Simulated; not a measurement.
NaMgF3: energy against volume and a worked fit

```cif
data_structure
_symmetry_space_group_name_H-M 'Pm-3m'
_symmetry_Int_Tables_number 221
_cell_length_a 3.9508
_cell_length_b 3.9508
_cell_length_c 3.9508
_cell_angle_alpha 90.000
_cell_angle_beta 90.000
_cell_angle_gamma 90.000
_cell_volume 61.67
loop_
_atom_site_label
_atom_site_type_symbol
_atom_site_symmetry_multiplicity
_atom_site_Wyckoff_symbol
_atom_site_fract_x
_atom_site_fract_y
_atom_site_fract_z
_atom_site_occupancy
Mg1 Mg 1 b 0.50000 0.50000 0.50000 1
Na1 Na 1 a 0.00000 0.00000 0.00000 1
F1 F 3 c 0.00000 0.50000 0.50000 1
```

The cell comes from a database or a generator and needn't be the stable form of this composition.

The cell was scaled at fixed shape and fractions and run with an electronic-structure code, built-in PAW, cutoff 420 eV; PBEsol, k mesh 7 × 7 × 7 on the cell of 5 atoms, fermi-dirac occupations of 0.05 eV, no spin polarisation, no spin-orbit coupling. The potentials were made for PBE. Energies are those that the program minimises, any entropy of the smearing included.

| V (Å³/atom) | energy over the lowest row (meV/atom) |
| --- | --- |
| 11.5938 | 2.192 |
| 11.8405 | 0.000 |
| 12.0872 | 0.302 |
| 12.3338 | ? |
| 12.5805 | 7.329 |
| 12.8272 | 13.579 |
| 13.0739 | 21.359 |

**Question.** Fit the third-order Birch-Murnaghan form, give V0, B0 and B′, and predict the energy left open.

**Answer.** With y = (V0/V)^(2/3), E = E0 + (9 V0 B0/16) [(y - 1)³ B′ + (y - 1)² (6 - 4y)]. Least squares through the rows shown give V0 = 11.9305 Å³/atom, E0 = -0.166 meV, B0 = 75.24 GPa (1 eV/Å³ = 160.218 GPa) and B′ = 4.85, with a largest miss of 0.005 meV. At V = 12.3338 the form with these constants gives 2.834 meV; the run gave 2.852 meV an atom.

Time and hardware: a run of the PBEsol equation of state behind this (5 atoms in its input) took 9.6 s of wall time on one thread of Intel Xeon at 2.3 GHz. The host was shared, so the time is rough. The program was a development build.
